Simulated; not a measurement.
# RbTlS: competing structures

Theory: DFT PBE, scalar-relativistic, plane waves, PAW. All cells share a 420 eV cutoff and Γ-centred k meshes spaced at most about 0.3 Å⁻¹ (2π included). No spin polarisation.

Formation energies are uncorrected and refer to the elements' standard structures at the same level.

These are static total energies at zero pressure. The comparison covers the computed candidates alone. These runs have no spin–orbit coupling, which can matter for Tl. Kohn–Sham gaps at this level usually fall short of measured ones. The missing spin–orbit coupling can work the other way here. The reference form of S is held partly by dispersion forces, which this level lacks.

Invented guesses were relaxed alike, and ends that match in structure were merged. ΔE counts from the first row. Coordination counts S atoms around Rb and Tl (those within 1.25 times the shortest such distance or 1.15 times the sum of covalent radii, 1.27 where that leaves under three; a plus sign parts nearer from farther groups; the shortest distance is added where it exceeds 1.18 times the sum of covalent radii). The ends were matched against large subsets of the Crystallography Open Database and the Materials Project, so a missing match doesn't prove that a structure is unreported.

```
#                                        reached from  type and space group  atoms  Å³/atom             coordination  ΔE (meV/atom)  gap on mesh (eV)  in databases
1  a relaxed cell, shaken at random and relaxed again         R3m (No. 160)      3     36.3               Rb 3, Tl 3              0              1.53      no match
2                                   PtSeS type (P3m1)        P3m1 (No. 156)      3     36.4               Rb 3, Tl 3              2              1.54      no match
3                                YbSbAu type (P6_3mc)      P6_3mc (No. 186)      6     36.5               Rb 3, Tl 3              5              1.50      no match
4                                         random cell         R3m (No. 160)      3     37.1               Rb 4, Tl 1             66              1.79      no match
5                                         random cell      P4/nmm (No. 129)      6     36.9    Rb 4, Tl 4 from 3.3 Å             91              0.82      no match
6                                    DyOF type (R-3m)        R-3m (No. 166)      6     36.2    Rb 3, Tl 3 from 3.2 Å             94              2.00      no match
7                                  ZrTiCu type (I4mm)        I4mm (No. 107)      3     31.4  Rb 4+1, Tl 4 from 3.1 Å            108              1.09      no match
```

The first two are tied within the noise. The first: Space group R3m (No. 160), trigonal, a = 4.466 Å, c = 18.933 Å. Around Rb lie 3 S at 3.23 Å, 3 Tl at 3.94 Å, 3 Tl at 4.21 Å, 1 S at 4.37 Å and 6 Rb at 4.47 Å; Tl has 3 S at 2.93 Å, 3 Rb at 3.94 Å, 3 Rb at 4.21 Å and 6 Tl at 4.47 Å; S is surrounded by 3 Tl at 2.93 Å and 3 Rb at 3.23 Å. Its energy over the elements is −0.708 eV/atom. It lies below the elements, which doesn't yet make it stable against other compounds or structures. An observed structure of this formula, if there is one, may be missing.

```cif
data_structure
_symmetry_space_group_name_H-M 'R3m:H'
_symmetry_Int_Tables_number 160
_cell_length_a 4.4660
_cell_length_b 4.4660
_cell_length_c 18.9333
_cell_angle_alpha 90.000
_cell_angle_beta 90.000
_cell_angle_gamma 120.000
_cell_volume 327.03
loop_
_atom_site_label
_atom_site_type_symbol
_atom_site_symmetry_multiplicity
_atom_site_Wyckoff_symbol
_atom_site_fract_x
_atom_site_fract_y
_atom_site_fract_z
_atom_site_occupancy
Rb1 Rb 3 a 0.00000 0.00000 0.15302 1
Tl1 Tl 3 a 0.33333 0.66667 0.31032 1
S1 S 3 a 0.33333 0.66667 0.05043 1
```

The second: Space group P3m1 (No. 156), trigonal, a = 4.451 Å, c = 6.359 Å. Rb has 3 S at 3.22 Å, 3 Tl at 3.97 Å, 3 Tl at 4.21 Å and 6 Rb at 4.45 Å; Tl has 3 S at 2.93 Å, 3 Rb at 3.97 Å, 3 Rb at 4.21 Å and 6 Tl at 4.45 Å; S has 3 Tl at 2.93 Å and 3 Rb at 3.22 Å. Counting S atoms around Rb and Tl, the first and the second both have Rb 3, Tl 3. Cells relaxed within their symmetry can be saddle points.

```yaml
crystal:
  lattice:
    - [4.45116, 0.00000, 0.00000]
    - [-2.22558, 3.85481, 0.00000]
    - [0.00000, 0.00000, 6.35910]
  atoms:
    - { symbol: Rb, position: [0.00000, 0.00000, 0.39015] }
    - { symbol: Tl, position: [0.66667, 0.33333, 0.91504] }
    - { symbol: S, position: [0.33333, 0.66667, 0.69481] }
```
